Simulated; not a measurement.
Relaxed-ion elastic tensor of HfSO in space group P2_13 (No. 198; Hf on 4a, S on 4a, O on 4a) in GPa (Voigt order), r²SCAN (plane waves, PAW); density 8.21 g/cm³, 15.28 Å³ per atom.

```csv
,1,2,3,4,5,6
1,236,109,109,0.0,0.0,0.0
2,109,236,109,0.0,0.0,0.0
3,109,109,236,0.0,0.0,0.0
4,0.0,0.0,0.0,65.8,0.0,0.0
5,0.0,0.0,0.0,0.0,65.8,0.0
6,0.0,0.0,0.0,0.0,0.0,65.8
```

Question: Is the crystal mechanically stable?

Answer: Yes: the smallest eigenvalue of C is 65.8 GPa.

Question: Work out the Voigt, Reuss and Hill averages.

Answer: K_V = 151, K_R = 151, K_H = 151; G_V = 64.9, G_R = 64.8, G_H = 64.9 GPa.

Question: Give Young's modulus, Poisson's ratio, Pugh's ratio and the universal anisotropy index.

Answer: E = 9KG/(3K + G) = 170 GPa; ν = 0.31; K/G = 2.33 (ductile by the Pugh limit of 1.75); A_U = 5G_V/G_R + K_V/K_R − 6 = 0.00.

Question: Estimate the sound speeds and the Debye temperature.

Answer: v_l = √((K + 4G/3)/ρ) = 5380 m/s, v_t = √(G/ρ) = 2810 m/s, mean 3140 m/s; Θ = (h/k)(3n/4πV)^(1/3) v_m = 377 K.

Question: Give the Zener ratio and Young's modulus along [100], [110] and [111].

Answer: A = 2C44/(C11 − C12) = 1.04; 1/E = S11 − 2(S11 − S12 − S44/2)Γ with Γ = 0, 1/4, 1/3 gives 167, 171, 172 GPa.

The workflow started from a Materials Project entry (that database holds measured and hypothetical structures alike); the Crystallography Open Database copy checked does not list it. Whether it is the stable phase at ambient conditions was not checked. The cell was relaxed with r²SCAN under the symmetry of its start; phonons on a q-mesh show no instability. No spin polarisation was allowed. Spin–orbit coupling is left out wherever it is not named.

Potentials: the earlier of the program's two PAW sets.
